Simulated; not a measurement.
An input:

Input:
```yaml
crystal:
  lattice:
    - [1.4592241629, -5.7944173019, 0.0]
    - [1.4592241629, 5.7944173019, 0.0]
    - [0.0, 0.0, 4.7820645506]
  atoms:
    - { symbol: Zr, position: [0.6634289836, 0.3365710164, 0.25] }
    - { symbol: Ag, position: [0.9295939718, 0.0704060282, 0.25] }
    - { symbol: Zr, position: [0.3365710164, 0.6634289836, 0.75] }
    - { symbol: Ag, position: [0.0704060282, 0.9295939718, 0.75] }
kpoints:
  mp_grid: { grid: [14, 14, 9] }
basis: { xc_grid: 2 }
hamiltonian:
  xc: pbe
  pseudopotentials: { paw: { folder: ./paw }, kind: paw }
scf:
  occupations: { method: gaussian, width: 0.1 }
relax:
  f_tol: 0.01
  max_steps: 60
  cell: { stress_tol: 0.008 }
output: { eigenvalues: true }
```

Problem. How many symmetry operations and irreducible k-points will the run report?

Solution. 8 operations, 285 of 1764 k-points.

Problem. With a cutoff of 420 eV, how many plane waves at Γ?

Solution. 1573.

It took roughly 4 core-minutes on shared server cores.

Space group Cmcm. The start of the workflow was typed in or built on a structure type; neither database checked (COD, Materials Project) lists it. COD files the formula under space group No. 129, so this cell is another polymorph or a model. Whether it is the stable phase at ambient conditions was not checked. The cell was relaxed with PBE under the symmetry of its start; its stability against distortions is not shown here. The run is not spin-polarised.

Potentials: the earlier of the program's two PAW sets.

The program is a plane-wave DFT code.
